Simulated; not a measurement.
TiO$_{2}$:
```cif
data_O8Ti4
_chemical_formula_sum 'Ti4 O8'
_space_group_name_H-M_alt 'I41/amd :1'
_space_group_IT_number 141
_space_group_name_Hall 'I 4bw 2bw -1bw'
_cell_length_a 3.76895
_cell_length_b 3.76895
_cell_length_c 9.56059
_cell_angle_alpha 90.000
_cell_angle_beta 90.000
_cell_angle_gamma 90.000
loop_
_atom_site_label
_atom_site_type_symbol
_atom_site_symmetry_multiplicity
_atom_site_Wyckoff_symbol
_atom_site_fract_x
_atom_site_fract_y
_atom_site_fract_z
_atom_site_occupancy
Ti1 Ti 4 a 0.00000 0.00000 0.00000 1
O1 O 8 e 0.00000 0.00000 0.20739 1
```
(The calculation used a cell of 6 atoms; values per cell refer to that cell.)

Relaxed with PBEsol.

Question: Give the optical modes at the zone centre with their infrared activity from DFPT, PBEsol in a plane-wave PAW code.

Answer: Transverse frequencies, without the LO–TO term; a row sums one degenerate level.

```
ω (cm⁻¹)  degeneracy  IR ((D/Å)²/amu)     activity  symmetry
--------  ----------  ---------------  -----------  --------
134                2             0.00  IR-inactive        Eg
168                2             0.00  IR-inactive        Eg
228                2           145.45           IR        Eu
329                1            78.95           IR       A2u
373                1             0.00  IR-inactive       B1g
419                2           114.68           IR        Eu
490                1             0.00  IR-inactive       B1g
512                1             0.00  IR-inactive       A1g
538                1             0.00  IR-inactive       B2u
619                2             0.00  IR-inactive        Eg
```

Question: How high does the top mode go among those that the LO–TO term moves?

Answer: 842 cm⁻¹ for q along x, 842 cm⁻¹ for q along y, 709 cm⁻¹ for q along z.

Space group I4_1/amd (anatase). Symmetry was held in the PBEsol relaxation; phonons on a q-mesh show no instability. No spin polarisation was allowed.

Potentials: the earlier of the program's two PAW sets. The files were generated under PBE; for other functionals the program regenerates the frozen cores, and for LDA and PBEsol the local potential too.
